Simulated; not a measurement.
A starting guess for OsC:

```xyz
2
Lattice="2.7618 0.0000 0.0000 -1.3809 2.3918 0.0000 0.0000 0.0000 2.6954" Properties=species:S:1:pos:R:3 pbc="T T T"
Os     0.0000     0.0000     0.0000
C      1.3809     0.7973     1.3477
```

Question: What pressure does plane-wave PAW PBEsol find here?

Answer: 57.0 GPa.

Question: Cell and atoms are relaxed under the start's symmetry. What changes?

Answer: The volume grows by 11.9 % and the energy changes by -181 meV/atom; space group P-6m2. Structure at the end of this first relaxation, on a coarse k-mesh:
```xyz
2
Lattice="2.9129 0.0000 0.0000 -1.4565 2.5227 0.0000 0.0000 0.0000 2.7105" Properties=species:S:1:pos:R:3 pbc="T T T"
Os     0.0000     0.0000     0.0000
C      1.4565     0.8409     1.3553
```

The cell is a constructed one: a structure type filled with these elements; neither database checked (COD, Materials Project) lists it. Whether it is the stable phase at ambient conditions was not checked. The PBEsol relaxation kept the symmetry of its start; its stability against distortions is not shown here. The run is not spin-polarised. Scalar-relativistic: spin–orbit coupling is off unless named, which matters more the heavier the elements.

Potentials: the earlier of the program's two PAW sets. The files were generated under PBE; for other functionals the program regenerates the frozen cores, and for LDA and PBEsol the local potential too.
